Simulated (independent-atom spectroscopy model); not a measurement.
## Photoelectron survey of BrF₃

Material: BrF₃, density 3.536 g/cm³ (from a cell in the Crystallography Open Database). Simulated without chemical shifts from Dirac-Slater cross sections, dipole angular factors and TPP-2M paths; analyser transmission is flat. The TPP-2M gap parameter is set to 0, which shortens the paths if the solid is an insulator. Listed are full shells bound by more than 14 eV, with kinetic energy above 150 eV and area above 1 % of the strongest (a doublet is listed only if both partners pass the cuts on binding and kinetic energy, and then whole if its stronger partner passes 1 %); Auger lines and the 2s levels of N, O and F are left out, and shallow levels are bands in real solids.

Conditions: photon energy 1486.7 eV, 60° between source and analyser.

```
binding energy (eV)  assignment  relative intensity
               27.0       Br 4s                 2.2
               69.0    Br 3d5/2                18.5
               70.0    Br 3d3/2                12.7
              182.0    Br 3p3/2                35.4
              189.0    Br 3p1/2                18.3
              257.0       Br 3s                16.2
              685.4        F 1s               100.0
```

**Question.** How do the shares of the listed intensity compare with the atomic fractions?

**Answer.** Br: 50.8 % of the intensity, 25.0 % of the atoms; F: 49.2 % of the intensity, 75.0 % of the atoms. Subshell cross sections and mean free paths differ from peak to peak.
